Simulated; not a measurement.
Input:

Input:
```yaml
crystal:
  lattice:
    - [4.5357346757, 0.0, 0.0]
    - [0.0, 4.5357346757, 0.0]
    - [0.0, 0.0, 2.8030406981]
  atoms:
    - { symbol: V, position: [0.0, 0.0, 0.0], spin: 1.08 }
    - { symbol: V, position: [0.5, 0.5, 0.5], spin: 1.08 }
    - { symbol: O, position: [0.2990168739, 0.2990168739, 0.0], spin: -0.05 }
    - { symbol: O, position: [0.7990168739, 0.2009831261, 0.5], spin: -0.05 }
    - { symbol: O, position: [0.2009831261, 0.7990168739, 0.5], spin: -0.05 }
    - { symbol: O, position: [0.7009831261, 0.7009831261, 0.0], spin: -0.05 }
kpoints:
  mp_grid: { grid: [9, 9, 15] }
  band_path:
    path:
      - [[0.0, 0.0, 0.0], [0.0, 0.5, 0.0], [0.5, 0.5, 0.0], [0.0, 0.0, 0.0], [0.0, 0.0, 0.5], [0.0, 0.5, 0.5], [0.5, 0.5, 0.5], [0.0, 0.0, 0.5]]  # Γ-X-M-Γ-Z-R-A-Z
      - [[0.0, 0.5, 0.0], [0.0, 0.5, 0.5]]  # X-R
      - [[0.5, 0.5, 0.0], [0.5, 0.5, 0.5]]  # M-A
    npoints: 12
basis: { xc_grid: 2 }
hamiltonian:
  xc: pbesol
  pseudopotentials: { kind: paw }
magnetization: { spin_polarized: true }
scf:
  n_extra_bands: 14
  convergence: { dr2_threshold: 0.0000000001 }
  occupations: { method: gaussian, width: 0.05 }
checkpoint: { write: metal.run }
output:
  forces: true
  stress: true
  eigenvalues: true
  cutoff_correction: 700 eV
  dos:
    e_range: [-15.0, 12.0]
    de: 0.05
    nscf_kmesh: { grid: [14, 14, 22] }
    projected: { site_lists: { cell: [O, V] } }
```

Output (shortened):

```
Pseudopotential: V, paw, valence charge 13
Pseudopotential: O, paw, valence charge 6
Functional definition: PBEsol
Crystal: 6 atoms, lattice volume = 57.667 Å³
Basis set: ecut = 420 eV, 1113 PW (Γ), exchange–correlation on 64×64×40 points (8 copies of the dense FFT grid, shifted against one another)
Bands: 39, of which v1, the nominal top of the filled ones, is band 25 counted from 1 (24 counted from 0)
Symmetry: 16 space group operations
Space group: P42/mnm (ITA 136), of the structure as read, at distance tolerance 3.9e-5 Å
k-points: 120 of 1215
Starting moments: Σ|m| = 2.36 μB on 6 of 6 sites
SCF iter   1: F=—  HF=-8010.185508 eV  |F-HF|=—  |Δ(HF+E_count)|=         —  Δρ=4.12e-2 (↑3.32e-2 ↓4.12e-2)  dr2=2.86e0  dr2_m=5.31e-2  M=1.570 μB ∫|m|=1.834 μB  β_m=0.30  ethr=3.10e-3  ⟨swp⟩=4.9  Hψ=32359  notcnv=0  defer=183
Mixer restart at iter 1: flushing history
preconditioner: auto → Kerker (q_TF=auto, 2.664 Å⁻¹)
spin=Collinear: Kerker preconditioning applied to the charge; magnetization (m = ρ↑ − ρ↓) channel mixes plain (no charge-response kernel on spin).
SCF iter   2: F=—  HF=-8013.284883 eV  |F-HF|=—  |Δ(HF+E_count)|=    3.10e0  Δρ=2.24e-2 (↑2.02e-2 ↓2.24e-2)  dr2=1.10e0  dr2_m=2.10e-2  M=1.688 μB ∫|m|=1.961 μB  β_m=0.47  ethr=3.10e-3  ⟨swp⟩=2.0  Hψ=13164  notcnv=0  defer=1366
SCF iter   3: F=—  HF=-8017.365757 eV  |F-HF|=—  |Δ(HF+E_count)|=    4.08e0  Δρ=1.34e-2 (↑1.18e-2 ↓1.34e-2)  dr2=3.73e-1  dr2_m=8.66e-3  M=1.860 μB ∫|m|=2.141 μB  β_m=0.74  ethr=2.20e-3  ⟨swp⟩=2.0  Hψ=11594  notcnv=0  defer=1375
SCF iter   4: F=—  HF=-8018.305534 eV  |F-HF|=—  |Δ(HF+E_count)|=   9.40e-1  Δρ=6.79e-3 (↑4.13e-3 ↓6.79e-3)  dr2=5.12e-2  dr2_m=4.65e-3  M=1.974 μB ∫|m|=2.284 μB  β_m=0.87  ethr=7.46e-4  ⟨swp⟩=2.0  Hψ=16658  notcnv=0  defer=1485
SCF iter   5: F=—  HF=-8018.319182 eV  |F-HF|=—  |Δ(HF+E_count)|=   1.36e-2  Δρ=2.43e-3 (↑2.43e-3 ↓1.69e-3)  dr2=9.95e-3  dr2_m=1.54e-4  M=1.991 μB ∫|m|=2.338 μB  β_m=0.87  ethr=1.02e-4  ⟨swp⟩=2.0  Hψ=17053  notcnv=0  defer=1515
SCF iter   6: F=—  HF=-8018.318731 eV  |F-HF|=—  |Δ(HF+E_count)|=   4.51e-4  Δρ=1.74e-3 (↑1.05e-3 ↓1.74e-3)  dr2=3.94e-3  dr2_m=2.29e-4  M=1.991 μB ∫|m|=2.340 μB  β_m=0.89  ethr=1.99e-5  ⟨swp⟩=2.8  Hψ=17073  notcnv=0  defer=1515
SCF iter   7: F=—  HF=-8018.319886 eV  |F-HF|=—  |Δ(HF+E_count)|=   1.16e-3  Δρ=7.19e-4 (↑4.02e-4 ↓7.19e-4)  dr2=6.75e-4  dr2_m=4.21e-5  M=1.989 μB ∫|m|=2.335 μB  β_m=0.95  ethr=7.87e-6  ⟨swp⟩=2.2  Hψ=12174  notcnv=0  defer=1516
SCF iter   8: F=—  HF=-8018.320183 eV  |F-HF|=—  |Δ(HF+E_count)|=   2.97e-4  Δρ=1.59e-4 (↑1.59e-4 ↓9.01e-5)  dr2=2.73e-5  dr2_m=8.82e-7  M=1.988 μB ∫|m|=2.330 μB  β_m=0.97  ethr=1.35e-6  ⟨swp⟩=2.1  Hψ=13193  notcnv=0  defer=1516
SCF iter  14: F=-8018.320141 eV  HF=-8018.320141 eV  |F-HF|=0.00e0  |Δ(HF+E_count)|=    0.00e0  Δρ=1.17e-8 (↑1.17e-8 ↓9.27e-9)  dr2=2.35e-13  dr2_m=2.30e-15  M=1.988 μB ∫|m|=2.329 μB  ethr=1.00e-12  ⟨swp⟩=7.3  Hψ=33803  notcnv=0
SCF 1 converged in 14 iterations: F = -8018.320141 eV  dr2 = 2.35e-13
NSCF: frozen V_eff on 111 k-points
NSCF: frozen V_eff on 432 k-points
SCF converged after 14 iterations
Magnetization: 1.9881 μB (25.9941 up, 24.0059 down)
Absolute magnetization: 2.3298 μB (∫|ρ↑−ρ↓|, with the PAW one-centre terms)
Spin contamination: 0.0316 ħ² per cell (⟨S²⟩ above its minimum at these occupations)
Per-site moments (μB) at R_I (Å): [(0.7994315438081963, 0.7855185822982923), (0.799431543808196, 0.7855185822982923), (-0.03636248773974371, 0.7855185822982923), (-0.036362487739743675, 0.7855185822982923), (-0.03636248773974375, 0.7855185822982923), …
Free energy (F): -8018.320141 eV
Harris-Foulkes:  -8018.320141 eV  (|F-HF|=0.00e0)
Internal energy: -8018.315971 eV  (E = F + TS)
E sigma→0 (E₀):  -8018.318056 eV
Entropy (-TS):   -0.004170 eV (-0.695 meV/atom)
Estimated correction to a cutoff of 700 eV: -0.029415 eV
Fermi energy:    11.355942 eV
--- Per-component energies (eV) ---
  E_band       = -430.752135
  E_kinetic    = 1369.791147
  E_local      = -3520.660683  (includes V_loc(G=0)·N_el)
  E_nonlocal   = 96.452666
  E_hartree    = 1426.989261
  E_xc         = -549.906069
  E_vxc        = -703.163103  (∫ρ·V_xc dr)
  E_paw        = -2776.191771  (= ΣΔE_a)
  E_vpaw       = -527.161034  (= ΣTr[D̂ρ^β])
  E_aug_tail   = 0.010327  (compensation charges beyond the density's cutoff)
  E_ewald      = -4065.241358
  E_core_change = 0.440510  (= ΣΔE_core)
  E_smearing   = -0.004170  (= −TS)
  E_closure    = 0.000000  (closes the sum)
  Σ components = -8018.320141   (vs F -8018.320141, Δ=0.00e0)
  [band-id]    e_kinetic+e_local+e_nonlocal+2·e_hartree+e_vxc+e_vpaw+e_augmentation_tail = -430.752159   (vs E_band -430.752135, Δ=-2.36e-5)
--- Forces (eV/Å), atoms counted from 1 ---
  atom   1  V      0.00000000     0.00000000     0.00000000
  atom   2  V      0.00000000     0.00000000     0.00000000
  atom   3  O     -0.00133539    -0.00133539     0.00000000
  atom   4  O     -0.00133539     0.00133539     0.00000000
  atom   5  O      0.00133539    -0.00133539     0.00000000
  atom   6  O      0.00133539     0.00133539     0.00000000
  max |Σ_I F_I| component: 4.77e-18 eV/Å
--- Stress (GPa, compression-positive) ---
       -0.010640       0.000000       0.000000
        0.000000      -0.010640       0.000000
        0.000000       0.000000       0.018048
  P = ⅓ Tr σ = -0.0011 GPa (-0.011 kbar)
--- Band table (eV; the first three rows and the last of 240) ---
  k-point 0 ↑: bands = ["-54.4591", "-54.4485", "-28.4241", "-28.4241", "-28.3249", "-28.3249", "-28.3211", "-28.2987", "-8.8749", "-7.3484", "-6.8038", "-6.8038", "3.2708", "3.8735", "4.1945", "5.7753", "5.7753", "6.7210", "6.7210", "7.8032", "9.2083", …
  k-point 1 ↑: bands = ["-54.4572", "-54.4469", "-28.4206", "-28.4206", "-28.3386", "-28.3234", "-28.3234", "-28.3169", "-8.8239", "-7.3221", "-6.8199", "-6.8199", "3.3437", "3.9271", "4.2524", "5.6330", "5.6330", "6.8915", "6.8915", "7.5994", "8.8833", …
  k-point 2 ↑: bands = ["-54.4519", "-54.4422", "-28.4107", "-28.4107", "-28.3879", "-28.3680", "-28.3191", "-28.3191", "-8.6763", "-7.2496", "-6.8657", "-6.8657", "3.5533", "4.0797", "4.4250", "5.3868", "5.3868", "7.1009", "7.2178", "7.2178", "8.2357", …
  k-point 119 ↓: bands = ["-53.3570", "-53.3569", "-27.7140", "-27.7137", "-27.3061", "-27.3055", "-27.2315", "-27.2315", "-7.3623", "-7.3165", "-7.0688", "-7.0205", "4.4591", "4.6159", "4.6773", "4.8168", "5.8830", "6.0152", "6.5063", "6.5832", "8.2569", …
```

Cost: very roughly 4 core-minutes on shared cores.

Space group P4_2/mnm (rutile). This is a known high-temperature phase of the composition, computed here at zero pressure and temperature. The cell was relaxed with PBEsol under the symmetry of its start; whether a distortion lowers the energy is not shown. Spin order of the final state: ferromagnetic, chosen from 2 collinear starts compared on coarse meshes (ties went to the first, and starts can fall back to one state), not a proven ground state. No Hubbard U is applied. The compound may be a true metal, but semilocal functionals without U, or a wrong spin order, can also close a gap.

Potentials: the later of the program's two PAW sets.

The program is a plane-wave DFT code.
